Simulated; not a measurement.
hypothetical ZnIn2O4 (space group I-4)

```yaml
crystal:
  lattice:
    - [-2.34743, 2.34743, 5.01347]
    - [2.34743, -2.34743, 5.01347]
    - [2.34743, 2.34743, -5.01347]
  atoms:
    - { symbol: In, position: [0.50000, 0.50000, 0.00000] }
    - { symbol: In, position: [0.25000, 0.75000, 0.50000] }
    - { symbol: Zn, position: [0.00000, 0.00000, 0.00000] }
    - { symbol: O, position: [0.33506, 0.85336, 0.96237] }
    - { symbol: O, position: [0.89099, 0.37269, 0.03763] }
    - { symbol: O, position: [0.14664, 0.10901, 0.48170] }
    - { symbol: O, position: [0.62731, 0.66494, 0.51830] }
```

The slice is a (001) plane (indices of the conventional cell) through the point (0.627, 0.665, 0.518) (fractional), spanned by u = [101] and v = [011] in vectors of this cell: u (4.69 Å) and v (4.69 Å, at 90° to u). It covers one period; positions are fractions (u, v).

Calculation: PBEsol (plane waves to 420 eV, PAW, scalar-relativistic). k mesh 10×10×10. Near the nuclei the fields are pseudised (PAW); where an atom keeps semicore shells as valence, they peak there. ZnIn2O4 was placed on the given prototype; in this space group it isn't among the measured cells at hand, so it is a hypothetical phase, unless it forms under other conditions. ZnIn2O4 was relaxed with its symmetry unable to fall.

Three fields on this plane, each scaled to ten steps between its own extremes (0 low, 9 high; the total valence density on a logarithmic scale, the potential cut 8 eV below its top; x marks points blanked near nuclei; v = 0 in the bottom row):

Map A
```
|xxxx7531000123468xxx|
|xxx964200001235679xx|
|xx97531000123456789x|
|87653100012345666778|
|65431000123455666666|
|43210012345666666654|
|21000124577877766543|
|1000024689xx98765532|
|10001358xxxxxx865432|
|00012469xxxxxx975421|
|1011347xxxxxxx975321|
|11223579xxxxxx975322|
|22334568xxxxxx865433|
|444455679xxxx9765444|
|66555566788887655556|
|88766655566665556678|
|xx98655444444455689x|
|xxx975443333334679xx|
|xxxx8643221223468xxx|
|xxxx8532111123468xxx|
```

Map B
```
|xxxx8410000001136xxx|
|xxx973000000011248xx|
|xx98520000001111258x|
|88752000000111111247|
|44320000011111111123|
|11100001244321111111|
|00000014678752111111|
|0000013799xx86311110|
|00000269xxxxxx531100|
|00000269xxxxxx742100|
|0000126xxxxxxx852100|
|00001259xxxxxx852100|
|00001137xxxxxx631000|
|111111147xxxx7411111|
|43211111467764211123|
|76421111134431111357|
|xx85211111111111268x|
|xxx841110000001258xx|
|xxxx6210000000136xxx|
|xxxx8410000000147xxx|
```

Map C
```
|xxxx7888776554444xxx|
|xxx799987765433332xx|
|xx78999887653211122x|
|57899999876531000134|
|68999999886520000024|
|67899999987530000014|
|67899999986531000024|
|6788999975xx22100134|
|67788998xxxxxx232345|
|66778886xxxxxx344445|
|6667777xxxxxxx355555|
|66666664xxxxxx455555|
|66555554xxxxxx454555|
|665443443xxxx4444455|
|66543334454555434456|
|55543333556655434455|
|xx44433456665444444x|
|xxx455455666554443xx|
|xxxx5666666555554xxx|
|xxxx6777766555554xxx|
```

**Question.** Assign the maps to these fields: electron localisation function (ELF); valence electron density; electrostatic potential energy of an electron, from the cell's mean.

**Answer.** A is the valence electron density; B is the electron localisation function (ELF); C is the electrostatic potential energy of an electron, from the cell's mean.
